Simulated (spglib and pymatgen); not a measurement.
```cif
data_B4Be8
_chemical_formula_sum 'Be8 B4'
_space_group_name_H-M_alt 'Fm-3m'
_space_group_IT_number 225
_space_group_name_Hall '-F 4 2 3'
_cell_length_a 4.57376
_cell_length_b 4.57376
_cell_length_c 4.57376
_cell_angle_alpha 90.000
_cell_angle_beta 90.000
_cell_angle_gamma 90.000
loop_
_atom_site_label
_atom_site_type_symbol
_atom_site_symmetry_multiplicity
_atom_site_Wyckoff_symbol
_atom_site_fract_x
_atom_site_fract_y
_atom_site_fract_z
_atom_site_occupancy
Be1 Be 8 c 0.25000 0.25000 0.25000 1
B1 B 4 a 0.00000 0.00000 0.00000 1
```

What layers does a cut along (110) meet, and what is the surface unit cell?

Surface mesh 3.234 Å × 4.574 Å, angle 90.0°, area 14.79 Å². The stacking repeats (up to a lateral shift) every 1.617 Å. Layers (atoms within 0.1 Å grouped), per mesh:

```tsv
layer	height (Å)	atoms	gap to next (Å)
1	0.00	B Be2	1.62
```

The structure is the DFT-relaxed one (GGA, GGA+U or r2SCAN) of Materials Project entry mp-1432. Analysis: spglib and pymatgen, 0.01 Å.
